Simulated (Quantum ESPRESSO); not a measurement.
Quadrupole interaction in LuBrO (changed cell)

```
LuBrO
1.0
    3.72589     0.00000     0.00000
    0.00000     3.72589     0.00000
    0.00000     0.00000     8.74631
Lu Br O
2 2 2
Direct
  0.00000   0.50000   0.37604
  0.50000   0.00000   0.62396
  0.50000   0.00000   0.19100
  0.00000   0.50000   0.80900
  0.00000   0.00000   0.50000
  0.50000   0.50000   0.50000
```
The cell was made here from a computed Materials Project entry: Br3 and its equivalents moved by 0.04 Å along (0.00, 0.00, 1.00), space group kept. The parent is LuBrO in P4/nmm; whether this form has been observed was not checked. Stability against distortions was not tested. The layers lie 3.3 Å apart; this gap hangs on dispersion, and neither it nor the stacking was checked against the measured crystal. The run has no spin polarisation.

Computed: field gradients by the PAW reconstruction of the field gradient on a scalar-relativistic PBE ground state (a modified build of Quantum ESPRESSO, JTH datasets), 22.5 Ha, k-mesh 6×6×3 through Γ.

| site | site symmetry | Vzz (a.u.) | η_Q | ∣C_Q∣ (MHz) |
|---|---|---|---|---|
| Lu (atoms 1, 2) | 4mm | 2.234 | 0.00 | 1830 (¹⁷⁵Lu) |
| Br (atoms 3, 4) | 4mm | -0.941 | 0.00 | 69.2 (⁷⁹Br) |
| O (atoms 5, 6) | -4m2 | 0.092 | 0.00 | 0.56 (¹⁷O) |

Quadrupole moments taken as inputs (sizes, barn, from the tables of PySCF and pymatgen): ¹⁷⁵Lu 3.49, ⁷⁹Br 0.313, ¹⁷O 0.0256.

Principal values are ordered |Vxx| ≤ |Vyy| ≤ |Vzz|, η = (Vxx − Vyy)/Vzz, and C_Q = eQVzz/h is given by its size. Cores are frozen. Against all-electron runs on small test molecules, this scheme's |Vzz| missed by −5 % on Br, −2 to +6 % on O. Lu had no test against all-electron runs. Spin–orbit coupling is left out, a limit on Lu. Static lattice: thermal averaging is not included.
